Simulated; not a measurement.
According to the unnamed program at the HSE06 level (PAW), InP in the wurtzite structure (P6_3mc) relaxes to a = 4.168 Å, c = 6.834 Å. In has 4 nearest neighbours from 2.55 Å (tetrahedral); P has 4 nearest neighbours from 2.55 Å (tetrahedral).

It is gapped at this level: 1.44 eV (direct). The valence maximum lies at Γ and the conduction minimum at Γ. Gap from HSE06 with spin–orbit coupling: 1.40 eV (at the special points and the edges found without it).

The bulk modulus is 69.1 GPa. Bader charges are In +0.99, P -0.99 e.

The first step of the workflow began from a Materials Project structure, measured or hypothetical; the Crystallography Open Database copy checked does not list it. It is not the phase usual at ambient conditions (space group No. 216). The HSE06 relaxation kept the symmetry of its start; whether a distortion lowers the energy is not shown. The hybrid was solved on a coarse mesh, the path and, where they were found, the r²SCAN edge points; its band edges are the extreme levels among these. Scalar-relativistic: spin–orbit coupling is off unless named, which matters more the heavier the elements.

Potentials: the earlier of the program's two PAW sets. The files were generated under PBE; for other functionals the program regenerates the frozen cores, and for LDA and PBEsol the local potential too.
